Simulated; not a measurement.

Input and command of a plane-wave DFT calculation:

```yaml
crystal:
  lattice:
    - [4.8722046531, 0.0, 0.0]
    - [0.0, 4.8722046531, 0.0]
    - [0.0, 0.0, 4.8722046531]
  atoms:
    - { symbol: Ca, position: [0.0, 0.5, 0.5] }
    - { symbol: Ca, position: [0.5, 0.5, 0.0] }
    - { symbol: Ca, position: [0.5, 0.0, 0.5] }
    - { symbol: Pb, position: [0.0, 0.0, 0.0] }
    - { symbol: O, position: [0.5, 0.5, 0.5] }
basis:
  ecutwfc: 420
kpoints:
  mp_grid: { grid: [6, 6, 6] }
  band_path:
    path:
      - [[0.0, 0.0, 0.0], [0.0, 0.5, 0.0], [0.5, 0.5, 0.0], [0.0, 0.0, 0.0], [0.5, 0.5, 0.5], [0.0, 0.5, 0.0]]
      - [[0.5, 0.5, 0.5], [0.5, 0.5, 0.0]]
    npoints: 10
hamiltonian:
  xc: pbe
scf:
  occupations: { method: gaussian, width: 0.1 }
output:
  forces: true
  stress: true
  eigenvalues: true
  populations: true
  dos: { projected: true, de: 0.02 }
  bader: false
  write_density: true
  write_potential: true
  elf: true
  volumetric_format: npy
magnetization:
  noncollinear: true
  spin_orbit: true
```

```bash
dft run input.yaml --threads 1 --pin off --max-ram 2560MiB --backend cpu --events-out ev --progress --plain --runs-dir out
```

Processor: Arm Neoverse N1, 1 thread, on a host shared with other jobs.

Problem. Estimate time, memory and problem size.

Solution. About 3.3 min, peak memory 0.78 GiB. It solves 60 bands at 20 k points (after reduction by symmetry) with about 2301 plane waves, in 11 SCF iterations.
